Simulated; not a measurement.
## Property card for MgSe

MgSe:
```cif
data_Mg2Se2
_chemical_formula_sum 'Mg2 Se2'
_space_group_name_H-M_alt 'P 1'
_space_group_IT_number 1
_cell_length_a 4.22972
_cell_length_b 4.22972
_cell_length_c 6.81079
_cell_angle_alpha 90.000
_cell_angle_beta 90.000
_cell_angle_gamma 120.000
loop_
_space_group_symop_operation_xyz
  'x, y, z'
loop_
_atom_site_label
_atom_site_type_symbol
_atom_site_fract_x
_atom_site_fract_y
_atom_site_fract_z
_atom_site_occupancy
Mg1 Mg 0.66667 0.33333 0.00226 1
Mg2 Mg 0.33333 0.66667 0.50226 1
Se1 Se 0.66667 0.33333 0.62294 1
Se2 Se 0.33333 0.66667 0.12294 1
```

Space group P6_3mc (No. 186), wurtzite; conventional cell a = b = 4.2297 Å, c = 6.8108 Å, α = β = 90.00°, γ = 120.00°.

Method: DFT-HSE06 with PAW potentials. Structure relaxed to zero pressure with the same functional. Other levels are named where they apply.

**Cell and energy**

```json
{
  "volume_per_atom": "26.38 Å³",
  "density": "3.25 g/cm³"
}
```

**Electronic structure**

```json
{
 "band_gap": "3.61 eV (direct)",
 "valence_band_maximum": "at Γ",
 "conduction_band_minimum": "at Γ"
}
```

**Mechanics**

```json
{
  "Bulk modulus (Birch–Murnaghan fit)": "488 kbar",
  "Pressure derivative B′": "4.0"
}
```

**Charges**

```json
{
 "bader_charges": "Mg +1.64, Se -1.64 e"
}
```

A made-up cell: these elements were put on the sites of a structure type; the Crystallography Open Database copy checked does not list it. COD files the formula under space group No. 225. Its standing as an ambient phase is unchecked. The HSE06 relaxation kept the symmetry of its start; its stability against distortions is not shown here. The hybrid was solved on a coarse mesh, the path and, where they were found, the r²SCAN edge points; its band edges are the extreme levels among these. Spin–orbit coupling is left out wherever it is not named.

Potentials: the later of the program's two PAW sets.
